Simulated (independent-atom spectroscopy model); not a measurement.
## Angle-resolved photoemission from 0.35 nm Ga₂O₃ on InP

Calculated: angle-resolved photoelectron peak ratio of a uniform film on a substrate, with effective attenuation lengths from TPP-2M inelastic mean free paths (nominal band gaps) corrected for elastic scattering by the single-scattering albedo, Dirac-Hartree-Slater cross sections, magic-angle geometry in the dipole approximation. Angles are from the surface normal. Film Ga₂O₃ (5.31 g/cm³) on InP (4.81 g/cm³), photon energy 1486.7 eV, peaks Ga 2p3/2 (film) and In 3d5/2 (substrate).

Attenuation lengths: 0.748 nm for the film peak in the film, 1.71 nm for the substrate peak in the film and 1.98 nm in the substrate.

The ratio is R = R∞·[1 − exp(−d/(L_f cos θ))]/exp(−d/(L_s cos θ)), with L_f and L_s the first two lengths and R∞ = 1.055 the ratio of the bulk signals, which holds the third.

```
emission angle (°)  film/substrate ratio
                 0                 0.484
                10                 0.491
                20                 0.515
                30                 0.558
                40                 0.630
                45                 0.682
                50                 0.750
                55                 0.841
```
